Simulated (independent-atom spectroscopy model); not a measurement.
# X-ray reflectivity of MoS₂ / In / NiO / Pd / InP

Calculated: specular X-ray reflectivity by Parratt recursion with Névot-Croce roughness and Henke factors; no beam divergence or background; θ is the grazing angle of incidence, not 2θ. Photon energy 8047.8 eV; layers from the top.

```
layer  density (g/cm³)  thickness (nm)  roughness of its top (nm)
 MoS₂             4.71            10.3                       0.79
   In             6.99            5.76                       0.36
  NiO             6.17              49                       0.15
   Pd            10.94            25.6                       0.65
  InP             4.81       substrate                       0.26
```

(θ (°), log₁₀ R): (0.060, -0.01), (0.070, -0.01), (0.080, -0.01), (0.090, -0.01), (0.100, -0.02), (0.110, -0.02), (0.120, -0.02), (0.130, -0.02), (0.140, -0.02), (0.150, -0.03), (0.160, -0.03), (0.170, -0.03), (0.180, -0.03), (0.190, -0.04), (0.200, -0.04), (0.210, -0.04), (0.220, -0.05), (0.230, -0.05), (0.240, -0.06), (0.250, -0.06), (0.260, -0.07), (0.270, -0.08), (0.280, -0.09), (0.290, -0.10), (0.300, -0.12), (0.310, -0.15), (0.320, -0.20), (0.330, -0.29), (0.340, -0.58), (0.350, -0.57), (0.360, -2.01), (0.370, -0.61), (0.380, -0.86), (0.390, -1.13), (0.400, -0.68), (0.410, -0.78), (0.420, -0.89), (0.430, -0.71), (0.440, -0.80), (0.450, -1.33), (0.460, -1.16), (0.470, -0.98), (0.480, -1.06), (0.490, -1.31), (0.500, -2.50), (0.510, -1.53), (0.520, -1.06), (0.530, -1.12), (0.540, -1.58), (0.550, -2.35)

The reflectivity stays below one half from 0.34° on. Away from its ends the grid shows 5 minima deeper than 0.02 in log₁₀ R, and log₁₀ R is -2.4 at 0.55°.
